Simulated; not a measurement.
## TiB₄Mo: stable or not

It was relaxed at this level from a Materials Project cell.

Theory: DFT PBE, scalar-relativistic, plane waves, PAW. Cutoff 420 eV, Γ-centred 12×12×6 mesh (6-atom cell), Gaussian smearing of 0.10 eV, no spin polarisation.

```xyz
6
Lattice="3.0513 0.0000 0.0000 -1.5256 2.6425 0.0000 0.0000 0.0000 6.4320" Properties=species:S:1:pos:R:3 pbc="T T T"
Ti    0.0000    0.0000    3.2160
B     0.0000    1.7616    4.7879
B     0.0000    1.7616    1.6441
B     1.5256    0.8808    4.7879
B     1.5256    0.8808    1.6441
Mo    0.0000    0.0000    0.0000
```

The zero of energy is the elements' standard structures at the same level; no fitted shifts are applied.

Task: These tests were run: energy against the elements; random kick, then relaxation without symmetry; phonons on a 3×3×1 q mesh. What do they show?

Result:

```json
{"test": "energy against the elements", "result": "−0.70 eV/atom"}
{"test": "random kick, then relaxation without symmetry", "result": "returns"}
{"test": "phonons on a 3×3×1 q mesh", "result": "no imaginary mode on the mesh"}
```

It fails none of these tests. Competing phases weren't compared here.

The kick test ran on a coarse mesh. The run for the phonons used a 12×12×6 k mesh and Fermi–Dirac smearing of 0.15 eV.

Wall time of the runs, where recorded: PBE single point (2 runs, 6 atoms), 2.6 to 8 s each; PBE cell relaxation (6 atoms), 24 s; PBE phonon run, 14 min. They ran on one thread of Intel Xeon at 2.7 GHz. The times give a sense of scale, and aren't a controlled comparison. The hosts were shared with other jobs. The program was a development build.
